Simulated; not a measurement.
CaTiO₃ in space group R3c (No. 161; Ca on 6a, Ti on 6a, O on 18b) at seven volumes, PBE (plane waves, PAW), shape and atoms relaxed at each. One row is withheld.

```
V (Å³/atom)  P (GPa)  gap on the k-mesh (eV)
-----------  -------  ----------------------
10.647         15.36                    2.66
10.998          8.99                    2.78
11.350          3.95                    2.88
11.701          0.00                    3.01
12.052         -3.06                    3.13
12.403         -5.35                    3.24
12.754             ?                       ?
```

Question: Fit the shown pressures and predict the withheld one.

Answer: P = (3/2)B₀(x^(7/2) − x^(5/2))[1 + (3/4)(B′ − 4)(x − 1)] with x = (V₀/V)^(2/3). Least squares on the six rows gives V₀ = 11.702 Å³/atom, B₀ = 115 GPa, B′ = 7.48. At V = 12.754, x = 0.9442 and P = -7.12 GPa. The run itself gave -7.08 GPa.

Question: Do the same for the gap.

Answer: A parabola in y = ln(V/V₀) gives E_g = 3.01 + (3.9)y + (3)y² eV; at y = 0.0861 that is 3.36 eV. The run gave 3.32 eV, a little below the parabola, which is extrapolated here past the largest volume shown.

The start of the workflow was typed in or built on a structure type; neither database checked (COD, Materials Project) lists it. COD files the formula under space group No. 11, 62, 65, 140, 221, so this cell is another polymorph or a model. Whether it is the stable phase at ambient conditions was not checked. Symmetry was held in the PBE relaxation; its stability against distortions is not shown here. The workflow began spin-polarised and lost its moments.

Potentials: the earlier of the program's two PAW sets.
